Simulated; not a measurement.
AlGa₃N₄ in space group P-43m (No. 215; Al on 1a, Ga on 3c, N on 4e) at seven volumes, r²SCAN (plane waves, PAW), atoms relaxed at each in a fixed cubic cell. One row is withheld.

| V (Å³/atom) | P (GPa) | gap on the k-mesh (eV) |
|---|---|---|
| 10.128 | 22.99 | 3.51 |
| 10.462 | ? | ? |
| 10.796 | 6.51 | 3.04 |
| 11.129 | 0.01 | 2.82 |
| 11.463 | -5.56 | 2.60 |
| 11.797 | -10.31 | 2.39 |
| 12.131 | -14.38 | 2.20 |

**Question.** Fit the shown pressures and predict the withheld one.

**Answer.** Third-order Birch–Murnaghan: P = (3/2)B₀(x^(7/2) − x^(5/2))[1 + (3/4)(B′ − 4)(x − 1)] with x = (V₀/V)^(2/3). Least squares on the six rows gives V₀ = 11.130 Å³/atom, B₀ = 200.0 GPa, B′ = 4.19. At V = 10.462, x = 1.0421 and P = 14.10 GPa. The run itself gave 14.11 GPa.

**Question.** Do the same for the gap.

**Answer.** A parabola in y = ln(V/V₀) gives E_g = 2.82 + (-7.3)y + (1)y² eV; at y = -0.0619 that is 3.27 eV. The run gave 3.27 eV.

The workflow started from a Materials Project entry (that database holds measured and hypothetical structures alike); the Crystallography Open Database copy checked does not list it. With Al and Ga taken as one species the cell has the higher symmetry F-43m, so it may be an ordered model of a mixed-site phase. Whether it is the stable phase at ambient conditions was not checked. The cell was relaxed with r²SCAN under the symmetry of its start; whether a distortion lowers the energy is not shown. Scalar-relativistic: spin–orbit coupling is off unless named, which matters more the heavier the elements.

Potentials: the later of the program's two PAW sets.
